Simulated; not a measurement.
# In3GaP2: balancing the decomposition

All numbers below come from DFT PBE, scalar-relativistic, plane waves, PAW. All cells share a 420 eV cutoff and Γ-centred k meshes spaced at most about 0.3 Å⁻¹ (about 0.25 or finer for metals, 2π included). No spin polarisation.

The zero of energy is the elements' standard structures at the same level; no fitted shifts are applied. The references include black phosphorus.

Temperature and zero-point effects are left out. The reference form of P is held partly by dispersion forces, which this level lacks.

A trial structure of In3GaP2 (reached from: Li3MnAs2 type (P-4m2); relaxed: space group P-4m2 (No. 115), a = 4.465 Å, c = 7.890 Å) has a formation energy of 0.093 eV/atom. At its composition the lowest mixture among the elements and 7 reference phases computed alike (others may be missing) consists of these:

| phase | source | ΔE_f (eV/atom) |
| --- | --- | --- |
| In (solid) | element | -0.002 |
| GaP (F-43m) | Materials Project | -0.432 |
| InP (F-43m) | Materials Project | -0.245 |

The lowest database cell of In (-0.002) lies slightly below the reference, hence the non-zero entry.

Question: Write the balanced decomposition and find its energy per atom, per formula unit and per mole of formula units.

Answer: Balancing In, Ga and P gives In3GaP2 → 2 In + GaP + InP. The left side holds 6 atoms, and the products take 2/6 (In), 2/6 (GaP) and 2/6 (InP) of them. The mixture therefore lies at 2/6 × (-0.002) + 2/6 × (-0.432) + 2/6 × (-0.245) = -0.226 eV/atom. The reaction energy is -0.226 − (0.093) = -0.319 eV/atom. Times 6 atoms that is -1.914 eV per In3GaP2, and times 96.485 it is -185 kJ per mole of In3GaP2. Decomposition is downhill, so the trial structure is unstable against this mixture.
